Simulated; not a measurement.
Method: DFT PBE, scalar-relativistic, plane waves, PAW, and for the lanthanide a 4f-in-core norm-conserving potential. Cutoff 690 eV, Γ-centred meshes of about 0.25 Å⁻¹ or finer for metals and 0.3 Å⁻¹ for insulators (2π included), Gaussian smearing. No spin polarisation.

A search for Sm3Ta relaxed 21 candidates briefly (structure types from databases with the species swapped and random cells on Wyckoff sites, of up to 8 atoms) and refined the best few, then tested the leader with random kicks.

Formation energies are uncorrected and refer to the elements' standard structures at the same level.

Question: What did the search find?

Answer: Space group P4/mmm (No. 123), tetragonal, a = 7.138 Å, c = 9.290 Å. Around Sm on a site of symmetry 2mm lie 4 Ta at 3.19 Å and 9 Sm at 3.57–3.76 Å; Sm on a site of symmetry 4mm is surrounded by 4 Ta at 3.21 Å, 8 Sm at 3.43–3.64 Å and 1 Sm at 4.17 Å; Sm on a second site of symmetry 4mm is surrounded by 9 Sm at 3.44–3.73 Å and 4 Ta at 3.55 Å; around Sm on a site of symmetry m2m lie 4 Sm at 3.28–3.43 Å and 8 Sm at 3.73–3.86 Å; Ta is surrounded by 2 Ta at 2.74 Å, 6 Sm at 3.19–3.21 Å and 2 Sm at 3.55 Å. It came from a cell built on the sites of a database cell of TlIn3 (P4/mmm), after a further fall when its atoms were moved at random. Its energy over the elements is +0.21 eV/atom, and it has no gap on the mesh. Its phonons weren't computed.

```yaml
crystal:
  lattice:
    - [7.13837, 0.00000, 0.00000]
    - [0.00000, 7.13837, 0.00000]
    - [0.00000, 0.00000, 9.29016]
  atoms:
    - { symbol: Sm, position: [0.50000, 0.00000, 0.29906] }
    - { symbol: Sm, position: [0.00000, 0.00000, 0.22468] }
    - { symbol: Sm, position: [0.50000, 0.50000, 0.31485] }
    - { symbol: Sm, position: [0.00000, 0.50000, 0.29906] }
    - { symbol: Sm, position: [0.72980, 0.27020, 0.00000] }
    - { symbol: Sm, position: [0.27020, 0.27020, 0.00000] }
    - { symbol: Sm, position: [0.72980, 0.72980, 0.00000] }
    - { symbol: Sm, position: [0.27020, 0.72980, 0.00000] }
    - { symbol: Sm, position: [0.50000, 0.00000, 0.70094] }
    - { symbol: Sm, position: [0.00000, 0.00000, 0.77531] }
    - { symbol: Sm, position: [0.50000, 0.50000, 0.68515] }
    - { symbol: Sm, position: [0.00000, 0.50000, 0.70094] }
    - { symbol: Ta, position: [0.80809, 0.80809, 0.50000] }
    - { symbol: Ta, position: [0.19191, 0.80809, 0.50000] }
    - { symbol: Ta, position: [0.80809, 0.19191, 0.50000] }
    - { symbol: Ta, position: [0.19191, 0.19191, 0.50000] }
```

It is the lowest found for this formula, but the separate elements lie lower; larger cells weren't tried. These runs have no spin–orbit coupling, which can matter for Ta. The runs of the search kept here took about 210 CPU minutes on Intel(R) Xeon(R) 6975P-C (Granite Rapids), a shared host. Some types were kept out of the candidates beforehand, so the set may lack a known form.

The lanthanide is trivalent by construction, without f bands, f moments or other valences. The reference runs of the other elements, and any phases without the lanthanide, used 420 eV, which shifts energies against them by under 10 meV/atom. The lanthanide's reference is the lowest of its hcp, dhcp and fcc cells.
